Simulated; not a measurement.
Phonons of a relaxed structure of Bi$_{2}$Te$_{3}$ by density-functional perturbation theory (low response-accuracy setting, no LO–TO term) at the zone centre. All values below come from PBE (plane waves to 420 eV, PAW, scalar-relativistic). Γ-centred k-mesh 8×8×8, Fermi–Dirac smearing 0.05 eV. The values are rounded to 5 cm⁻¹; in metals and narrow-gap cells they move by 10 % and more with mesh and smearing.

```
Bi2Te3
1.0
    2.22459     1.28437    10.67546
   -2.22459     1.28437    10.67546
    0.00000    -2.56874    10.67546
Bi Te
2 3
Cartesian
  0.00000   0.00000  12.72925
  0.00000   0.00000  19.29714
  0.00000   0.00000   0.00000
  0.00000   0.00000   6.90338
  0.00000   0.00000  25.12301
```

Space group R-3m (No. 166), AFLOW prototype A2B3_hR5_166_c_ac (C33, as in Bi2Te3).

```json
[
 {"q": "Γ", "wavenumbers (cm⁻¹; i marks imaginary)": "0 (×3), 35 (×2), 55, 60 (×2), 95 (×2), 105 (×3), 130, 135"}
]
```

### Question
What do these wavenumbers say about the structure?

### Answer
No instability shows at these points (nothing beyond 15i cm⁻¹, the threshold used here). Other wavevectors were not sampled, so this does not prove stability.

No spin polarisation in the result.
